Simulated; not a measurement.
# MoS2: ⁹⁷Mo NMR of the central transition

Cell: a structure deposited in the COD whose atoms were relaxed with PBE, the cell held.

Space group P6_3/mmc (No. 194); a = 3.1690, c = 12.3240 Å, γ = 120.00°.

```
site  Wyckoff  site symmetry       x       y       z
  Mo       2c           -6m2  0.3333  0.6667  0.2500
   S       4f            3m.  0.3333  0.6667  0.6233
```

One atom of each set is listed.

The numbers come from a DFT calculation (r2SCAN, plane waves and PAW, scalar-relativistic, collinear spin, 500 eV cutoff, Γ-centred 11×11×3 k-points, Fermi–Dirac smearing 0.02 eV). Start moments as typed (μB): 2 on each Mo, none on the rest.

⁹⁷Mo has I = 5/2 and Q = 255.0 mb (Pyykkö 2018); at 11.7 T its Larmor frequency is ν₀ = 33.3 MHz (from the bare nuclear moment; shielding lowers the observed one by a per cent or two). Only the quadrupole interaction is simulated: positions count from each site's isotropic chemical shift, and shift anisotropy, dipolar and J coupling are left out.

Q: Simulate the second-order pattern (static powder, Gaussian broadening 100 kHz) of site Mo (6 S at 2.41 Å).

A: The calculation gives C_Q = -47.5 MHz and η = 0.00, so ν_Q = 7.13 MHz and the centre of gravity lies at -12216 ppm (-407 kHz).

offset (kHz), height and a bar:
```
  -1487.1          1 
  -1410.3         31 #########
  -1333.5        100 ##############################
  -1256.7         79 ########################
  -1179.9         56 #################
  -1103.0         46 ##############
  -1026.2         41 ############
   -949.4         37 ###########
   -872.6         35 ##########
   -795.8         33 ##########
   -719.0         32 #########
   -642.2         30 #########
   -565.4         30 #########
   -488.6         29 #########
   -411.8         28 ########
   -335.0         28 ########
   -258.2         28 ########
   -181.4         28 ########
   -104.6         28 ########
    -27.8         26 ########
     49.0         23 #######
    125.8         22 #######
    202.6         23 #######
    279.4         25 #######
    356.2         26 ########
    433.0         29 #########
    509.8         33 ##########
    586.6         39 ############
    663.4         56 #################
    740.2         71 #####################
    817.0         22 ######
    893.8          1
```

An axis of threefold or higher order runs through Mo, so V_zz lies along it and η is zero.

With ν_Q/ν₀ up to 0.21, terms beyond second order are no longer negligible.

The program didn't check the stability of this electronic state in full, so a lower one may lie near. Without spin–orbit coupling (the program notes it for Mo) the gradients can shift by some per cent, and by up to a factor of two, as the program warns. The start moments die out, and the run ends without spin.

The run took 8.9 s of wall time (31 s of CPU time) and 0.88 GiB at its peak, on 4 threads of AMD EPYC 9R45 96-Core Processor (Zen 5) (x86_64; 48 cores open to the job, memory cap 10.0 GiB, no GPU), a shared host with a load of 0.7 a core.
